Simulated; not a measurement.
TlF built on the rocksalt prototype, relaxed with r2SCAN in a plane-wave code. It is cubic, Fm-3m (No. 225); a = 5.566 Å in the conventional setting, 21.55 Å³ an atom. Around Tl lie 6 F at 2.78 Å; around F lie 6 Tl at 2.78 Å.

The axes x, y and z are those of this cell:
```xyz
2
Lattice="0.0000 2.7830 2.7830 2.7830 0.0000 2.7830 2.7830 2.7830 0.0000" Properties=species:S:1:pos:R:3 pbc="T T T"
Tl    0.0000    0.0000    0.0000
F     2.7830    2.7830    2.7830
```

Unstrained: PBE gives a direct gap of 2.037 eV at L. The r2SCAN gap is direct at L: 2.377 eV. With HSE06 the gap is 2.982 eV and direct, at L. Meshes: PBE 8×8×8, r2SCAN 8×8×8, HSE06 6×6×6. Strains are changes of length per length, and xy shears are angles. After each strain the atoms were relaxed again with r2SCAN within the symmetry that the strain leaves, so tilts or polar shifts that break it weren't tested; points keep the names that they have in the unstrained zone. (Calculated; spin-unpolarised; the phase may be known or hypothetical.)

(1) Estimate what uniaxial +3.62 % along [111], other directions held does to the gap.

(2) Estimate what xy shear, engineering strain (angle) +2.66 % does to the gap.

(3) Apply biaxial +0.86 % in x and y, z held. How far does the gap move, against the unstrained cell?

(4) Order the strained cells by their HSE06 gap, smallest first.
A. biaxial +0.86 % in x and y, z held
B. xy shear, engineering strain (angle) +2.66 %
C. uniaxial +3.62 % along [111], other directions held

Results:

(1) PBE: the gap goes from 2.037 to 2.119 eV (+0.082 eV). r2SCAN: the gap goes from 2.377 to 2.458 eV (+0.081 eV). HSE06: the gap goes from 2.982 to 3.080 eV (+0.098 eV). The r2SCAN energy rises by 4.0 meV an atom.

(2) PBE: the gap goes from 2.037 to 1.998 eV (-0.039 eV). r2SCAN: the gap goes from 2.377 to 2.335 eV (-0.042 eV). HSE06: the gap goes from 2.982 to 2.929 eV (-0.053 eV). The r2SCAN energy rises by 0.3 meV an atom.

(3) PBE: the gap goes from 2.037 to 2.095 eV (+0.058 eV). r2SCAN: the gap goes from 2.377 to 2.435 eV (+0.058 eV). HSE06: the gap goes from 2.982 to 3.053 eV (+0.071 eV). The r2SCAN energy rises by 0.9 meV an atom.

(4) B (2.93 eV), A (3.05 eV), C (3.08 eV).

Spin-orbit coupling is left out; in compounds of Pb, Bi, Tl or Hg it can lower a gap by up to about 1 eV, split its edges or invert the bands.

The meshes of the hybrids are coarse, so their gaps aren't converged to the digits shown.

Wall-clock times with 2 atoms in the input: PBE single point (4 runs), 0.54 to 2.1 s each; r2SCAN single point (4 runs), 1.2 to 4.3 s each; HSE06 single point (4 runs), 24 to 62 s each. They ran on 4 threads of Arm Neoverse N1 or Arm Neoverse V1. Launch command of the longest: `dft run input.yaml --threads 4 --pin off --max-ram 3686MiB --backend cpu --events-out ev --progress --plain --runs-dir out`. The times give a sense of scale, and aren't a controlled comparison. The hosts were shared with other jobs. The program was a development build.
